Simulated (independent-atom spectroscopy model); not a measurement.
Calculated: angle-resolved photoelectron peak ratio of a uniform film on a substrate, with effective attenuation lengths from TPP-2M inelastic mean free paths (nominal band gaps) corrected for elastic scattering by the single-scattering albedo, Dirac-Hartree-Slater cross sections, magic-angle geometry in the dipole approximation. Angles are from the surface normal. Film GaAs (5.22 g/cm³) on MgO (3.58 g/cm³), photon energy 9251.7 eV, peaks As 2s (film) and Mg 1s (substrate).

Attenuation lengths: 11.1 nm for the film peak in the film, 11.4 nm for the substrate peak in the film and 12.8 nm in the substrate.

**Question.** The model is R = R∞·[1 − exp(−d/(L_f cos θ))]/exp(−d/(L_s cos θ)), with L_f and L_s the lengths of the film and substrate peaks in the film, and R∞ = 0.9464 the ratio of the two bulk signals. How thick is the film?

| emission angle (°) | film/substrate ratio |
| --- | --- |
| 0 | 0.108 |
| 10 | 0.110 |
| 20 | 0.115 |
| 30 | 0.126 |
| 40 | 0.143 |
| 45 | 0.156 |
| 50 | 0.173 |
| 55 | 0.196 |

**Answer.** d = 1.2 nm. At normal emission 1 − exp(−d/L_f) = 0.103 and exp(−d/L_s) = 0.900, which gives R ≈ 0.108.
